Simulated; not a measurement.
Input:

Relaxed YN (rock salt):

```yaml
crystal:
  lattice:
    - [0.00000, 4.90583, 4.90583]
    - [2.45292, 2.45292, 4.90583]
    - [2.45292, 2.45292, 0.00000]
  atoms:
    - { symbol: N, position: [0.00000, 0.00000, 0.00000] }
    - { symbol: N, position: [0.50000, 0.00000, 0.00000] }
    - { symbol: Y, position: [0.00000, 0.50000, 0.50000] }
    - { symbol: Y, position: [0.50000, 0.50000, 0.50000] }
```

The atoms are displaced by Q × the pattern below (from a DFPT mode at X = (0.5, 0.5, 0.0), largest move 1; Q in Å), at fixed cell. (q is in reciprocal vectors of the primitive cell; the cell shown is doubled to hold the pattern.)

```csv
atom,x,y,z
N1,0.000,0.000,0.616
N2,0.000,0.000,-0.616
Y3,0.000,0.000,-1.000
Y4,0.000,0.000,1.000
```

Level of theory: PBE (plane waves to 420 eV, PAW, scalar-relativistic). k mesh 12×12×12 (Γ-centred), Fermi-Dirac smearing 0.05 eV. E stands for the smeared free energy. YN is run without spin polarisation. YN was relaxed with its symmetry unable to fall. ΔE is measured from the undisplaced structure.

The scan covers Q from -0.280 to 0.280 Å in 13 points.

**Question.** Which space group does the distorted structure have?

**Answer.** P4/nmm (No. 129), lowered from Fm-3m.

**Question.** What is the energy change at Q = 0.280 Å?

**Answer.** 1829 meV/cell.

**Question.** What harmonic wavenumber does the curvature at Q = 0 give?

**Answer.** 221 cm⁻¹.

(For displaced atoms, the force is minus the slope of the energy, and its curvature is a force constant, which sets phonon frequencies.)
